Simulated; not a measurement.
An input:

Input:
```yaml
crystal:
  lattice:
    - [0.0, 1.96423247, 1.96423247]
    - [1.96423247, 0.0, 1.96423247]
    - [1.96423247, 1.96423247, 0.0]
  atoms:
    - { symbol: Pt, position: [0.0, 0.0, 0.0] }
kpoints:
  mp_grid: { grid: [18, 18, 18] }
  band_path:
    path:
      - [[0.0, 0.0, 0.0], [0.5, 0.0, 0.5], [0.625, 0.25, 0.625]]  # Γ-X-U
      - [[0.375, 0.375, 0.75], [0.0, 0.0, 0.0], [0.5, 0.5, 0.5], [0.5, 0.25, 0.75], [0.5, 0.0, 0.5]]  # K-Γ-L-W-X
    npoints: 18
basis: { xc_grid: 2 }
hamiltonian:
  xc: pbe
  dispersion: d3bj
  pseudopotentials: { kind: paw }
scf:
  n_extra_bands: 8
  convergence: { dr2_threshold: 0.0000000001 }
  occupations: { method: gaussian, width: 0.1 }
checkpoint: { write: metal.run }
output:
  forces: true
  stress: true
  eigenvalues: true
  cutoff_correction: 700 eV
  dos:
    e_range: [-15.0, 12.0]
    de: 0.05
    nscf_kmesh: { grid: [27, 27, 27] }
    projected: { site_lists: { cell: [Pt] } }
```

Question: How many symmetry operations and irreducible k-points will the run report?

Answer: 48 operations, 195 of 5832 k-points.

Question: With a cutoff of 420 eV, how many plane waves at Γ?

Answer: 307.

It took very roughly 10 core-seconds on shared server cores.

Space group Fm-3m (fcc (Cu type)). Symmetry was held in the PBE+D3(BJ) relaxation. No spin polarisation was allowed. The pairwise dispersion correction was not fitted to metals. Spin–orbit coupling is left out wherever it is not named.

Potentials: the later of the program's two PAW sets.

The program is a plane-wave DFT code.
